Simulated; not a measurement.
Input:

OsC:
```yaml
crystal:
  lattice:
    - [2.66642, 0.00000, 0.00000]
    - [0.00000, 2.66642, 0.00000]
    - [0.00000, 0.00000, 2.66642]
  atoms:
    - { symbol: Os, position: [0.00000, 0.00000, 0.00000] }
    - { symbol: C, position: [0.50000, 0.50000, 0.50000] }
```

This is the PBEsol-relaxed structure.

### Question
All from the unnamed program at the PBEsol level (PAW), unless another level is named. Predict the electronic character.

### Answer
metallic (no gap).

### Question
Give the density of states at the Fermi level.

### Answer
0.50 states/eV per atom (mean over ±0.08 eV).

### Question
What about the formation energy from the elements (no fitted shifts)?

### Answer
1368 meV/atom.

### Question
Give the gap with spin–orbit coupling.

### Answer
none (metallic).

Space group Pm-3m (CsCl type). The cell is a constructed one: a structure type filled with these elements; neither database checked (COD, Materials Project) lists it. Whether it is the stable phase at ambient conditions was not checked. Symmetry was held in the PBEsol relaxation. At this level the phase is dynamically unstable (imaginary phonons). No spin polarisation was allowed. The references are the lowest solids computed at this level, not always the standard phases. Spin–orbit coupling is left out wherever it is not named.

Potentials: the earlier of the program's two PAW sets. The files were generated under PBE; for other functionals the program regenerates the frozen cores, and for LDA and PBEsol the local potential too.
